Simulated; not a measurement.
K$_{2}$Sn$_{2}$O$_{3}$:
```cif
data_K4O6Sn4
_chemical_formula_sum 'K4 Sn4 O6'
_space_group_name_H-M_alt 'P 1'
_space_group_IT_number 1
_cell_length_a 7.24022
_cell_length_b 7.24022
_cell_length_c 7.24022
_cell_angle_alpha 109.471
_cell_angle_beta 109.471
_cell_angle_gamma 109.471
loop_
_space_group_symop_operation_xyz
  'x, y, z'
loop_
_atom_site_label
_atom_site_type_symbol
_atom_site_fract_x
_atom_site_fract_y
_atom_site_fract_z
_atom_site_occupancy
K1 K 0.01835 0.50000 0.00000 1
K2 K 0.00000 0.01835 0.50000 1
K3 K 0.48165 0.48165 0.48165 1
K4 K 0.50000 0.00000 0.01835 1
Sn1 Sn 0.01020 0.01020 0.01020 1
Sn2 Sn 0.50000 0.00000 0.48980 1
Sn3 Sn 0.48980 0.50000 0.00000 1
Sn4 Sn 0.00000 0.48980 0.50000 1
O1 O 0.98330 0.25000 0.23330 1
O2 O 0.51670 0.75000 0.26670 1
O3 O 0.23330 0.98330 0.25000 1
O4 O 0.26670 0.51670 0.75000 1
O5 O 0.25000 0.23330 0.98330 1
O6 O 0.75000 0.26670 0.51670 1
```

Relaxed with r²SCAN. Independent-particle spectrum: no excitons, no local fields, no scissors shift; 0.1 eV broadening; ε₁ of the summed bands alone.

### Question
Tabulate the dielectric function from DFT-r²SCAN with PAW potentials.

### Answer


| E (eV) | ε₁ xx | ε₂ xx |
|---|---|---|
| 0.0 | 4.67 | 0.00 |
| 0.5 | 4.72 | 0.00 |
| 1.0 | 4.93 | 0.00 |
| 1.5 | 5.58 | 0.11 |
| 2.0 | 5.71 | 0.83 |
| 2.5 | 6.25 | 1.24 |
| 3.0 | 6.83 | 3.26 |
| 3.5 | 5.20 | 4.51 |
| 4.0 | 3.26 | 6.82 |
| 4.5 | 1.71 | 3.81 |
| 5.0 | 1.70 | 3.06 |
| 5.5 | 1.68 | 3.36 |
| 6.0 | 1.07 | 2.40 |
| 6.5 | 1.63 | 2.12 |
| 7.0 | 1.10 | 2.62 |
| 7.5 | 1.26 | 2.23 |
| 8.0 | 0.78 | 1.87 |
| 8.5 | 1.15 | 1.53 |
| 9.0 | 1.25 | 1.80 |
| 9.5 | 1.11 | 1.61 |
| 10.0 | 1.10 | 1.59 |
| 10.5 | 0.90 | 1.81 |
| 11.0 | 0.86 | 1.59 |
| 11.5 | 0.79 | 1.51 |
| 12.0 | 0.85 | 1.45 |

### Question
From ε at 3.0 eV (xx: 6.83 + 3.26i), find n, k, the normal reflectivity and the absorption coefficient.

### Answer
n = 2.68, k = 0.608, R = 23 %, α = 2kE/ħc = 180000 cm⁻¹.

With all bands, ε∞ without local fields is 4.80.

Space group I2_13. The workflow started from a Materials Project entry (that database holds measured and hypothetical structures alike); the Crystallography Open Database copy checked does not list it. COD files the formula under space group No. 166. Whether it is the stable phase at ambient conditions was not checked. The cell was relaxed with r²SCAN under the symmetry of its start; its stability against distortions is not shown here. Scalar-relativistic: spin–orbit coupling is off unless named, which matters more the heavier the elements.

Potentials: the earlier of the program's two PAW sets.
